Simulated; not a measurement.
The relaxed structure here is a generated cell of Mg2Si: the first start was made by placing the elements on the sites of a structure type, and the end was not matched to a known phase here, so it may be hypothetical. Known forms of Mg2Si include space group No. 225.

A relaxed structure of Mg2Si. Space group Cmce (No. 64). All values below come from PBEsol (plane waves to 420 eV, PAW, scalar-relativistic).

```cif
data_Mg8Si4
_chemical_formula_sum 'Si4 Mg8'
_space_group_name_H-M_alt 'P 1'
_space_group_IT_number 1
_cell_length_a 6.41042
_cell_length_b 6.41042
_cell_length_c 6.69998
_cell_angle_alpha 90.000
_cell_angle_beta 90.000
_cell_angle_gamma 62.732
loop_
_space_group_symop_operation_xyz
  'x, y, z'
loop_
_atom_site_label
_atom_site_type_symbol
_atom_site_fract_x
_atom_site_fract_y
_atom_site_fract_z
_atom_site_occupancy
Si1 Si 0.88664 0.88664 0.00000 1
Si2 Si 0.38664 0.38664 0.50000 1
Si3 Si 0.11336 0.11336 0.00000 1
Si4 Si 0.61336 0.61336 0.50000 1
Mg1 Mg 0.15186 0.84814 0.34695 1
Mg2 Mg 0.84814 0.15186 0.65305 1
Mg3 Mg 0.34814 0.65186 0.84695 1
Mg4 Mg 0.65186 0.34814 0.15305 1
Mg5 Mg 0.02538 0.47462 0.25000 1
Mg6 Mg 0.47462 0.02538 0.75000 1
Mg7 Mg 0.97462 0.52538 0.75000 1
Mg8 Mg 0.52538 0.97462 0.25000 1
```

For Mg2Si, the volume per atom is 20.39 Å³ and the band gap comes out as zero (metallic). The density of states at the Fermi level is about 0.28 states/eV/atom (0.05 eV Fermi–Dirac broadening, 7×7×6 k-mesh), the shortest distances is Si–Si 2.48 Å; Mg–Si 2.70 Å; Mg–Mg 2.88 Å and the k-mesh is 7×7×6.

Band energies at high-symmetry points (eV from the Fermi level; labels of this space group; no spin-orbit coupling), from −5 eV up to 2.8 eV:

| point | energies |
|---|---|
| Γ | -4.67 -4.30 -3.77 -3.47 -2.43 -2.40 -1.73 -1.63 -1.58 -1.50 -1.40 -0.40 -0.40 0.07 0.73 0.75 |
| Y | -4.34 -3.82 -3.47 -3.11 -3.07 -2.54 -1.57 -1.57 -1.51 -0.85 -0.31 0.14 0.19 0.52 0.80 2.46 2.58 2.61 2.61 |
| F0 | -4.20 -4.03 -3.93 -3.52 -3.19 -2.17 -2.01 -1.43 -1.19 -0.66 -0.46 0.46 1.02 1.17 1.82 2.00 2.10 |
| Δ0 | -4.20 -4.03 -3.93 -3.52 -3.19 -2.17 -2.01 -1.43 -1.19 -0.66 -0.46 0.46 1.02 1.17 1.82 2.00 2.10 |
| Z | -4.92 -4.92 -3.63 -3.63 -3.28 -3.28 -3.04 -3.04 -2.39 -2.39 -0.57 -0.57 1.73 1.73 1.92 1.92 2.35 2.35 |
| B0 | -2.96 -2.96 -2.73 -2.73 -2.65 -2.65 -0.58 -0.58 -0.35 -0.35 0.75 0.75 1.51 1.51 2.03 2.03 2.35 2.35 2.49 2.49 |
| G0 | -2.96 -2.96 -2.73 -2.73 -2.65 -2.65 -0.58 -0.58 -0.35 -0.35 0.75 0.75 1.51 1.51 2.03 2.03 2.35 2.35 2.49 2.49 |
| T | -4.58 -4.58 -4.48 -4.48 -2.31 -2.31 -2.13 -2.13 -0.90 -0.90 -0.07 -0.07 0.87 0.87 1.24 1.24 1.71 1.71 1.83 1.83 |

No spin polarisation in the result.

The run could not lose the symmetry of its start: the end is stationary, and may be a saddle point rather than a minimum.
